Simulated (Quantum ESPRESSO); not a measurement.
**How field gradients follow strain in Li6MgBr8 (Fm-3m)**

```
CELL_PARAMETERS angstrom
      0.00000     5.45922     5.45922
      5.45922     0.00000     5.45922
      5.45922     5.45922     0.00000
ATOMIC_POSITIONS crystal
  Li 0.00000 0.50000 0.00000
  Li 0.50000 0.00000 0.00000
  Li 0.50000 0.00000 0.50000
  Li 0.00000 0.50000 0.50000
  Li 0.00000 0.00000 0.50000
  Li 0.50000 0.50000 0.00000
  Mg 0.00000 0.00000 0.00000
  Br 0.25000 0.25000 0.25000
  Br 0.75000 0.75000 0.75000
  Br 0.24482 0.75518 0.24482
  Br 0.75518 0.24482 0.75518
  Br 0.24482 0.75518 0.75518
  Br 0.75518 0.24482 0.24482
  Br 0.24482 0.24482 0.75518
  Br 0.75518 0.75518 0.24482
```
The cell was made here from a computed Materials Project entry: atoms relaxed in the unchanged cell (PBE without dispersion, pw.x of a modified build of Quantum ESPRESSO, symmetry kept). The parent is Li6MgBr8 in Fm-3m; whether this form has been observed was not checked. Stability against distortions was not tested.

The last row's change in full: strained by +2 % along the cube axis and by -1 % across it, atoms relaxed (PBE, pw.x of Quantum ESPRESSO); the other rows go along the same path.

Method: field gradients by a PBE PAW density (pw.x of Quantum ESPRESSO, JTH datasets) with the all-electron reconstruction of Petrilli and co-workers, 20 Ha, k-mesh 4×4×4 through Γ. Values are those of the named site's first atom. Cores are frozen. Against all-electron runs on small test molecules, this scheme's |Vzz| missed by +6 % on Li, −5 % on Br. Mg had no test against all-electron runs. Static lattice: thermal averaging is not included.

Unchanged cell: Vzz Mg (a.u.) = 0.000, Vzz Br1 (a.u.) = 0.000, Vzz Br2 (a.u.) = 0.134, Vzz Br3 (a.u.) = 0.134.

Task: How do these values move along the path (axial strain (%): -2, +2)?

Result: 
```
axial strain (%)  Vzz Mg (a.u.)  Vzz Br1 (a.u.)  Vzz Br2 (a.u.)  Vzz Br3 (a.u.)
----------------  -------------  --------------  --------------  --------------
-2                       -0.021           0.044           0.133           0.147
0                         0.000           0.000           0.134           0.134
+2                        0.023          -0.044           0.141           0.129
```

As single numbers, gradients under 0.02 a.u. lie near what cutoff and mesh leave (some 0.003 a.u. in our sweeps); these rows share cutoff and mesh counts, so their differences are steadier.
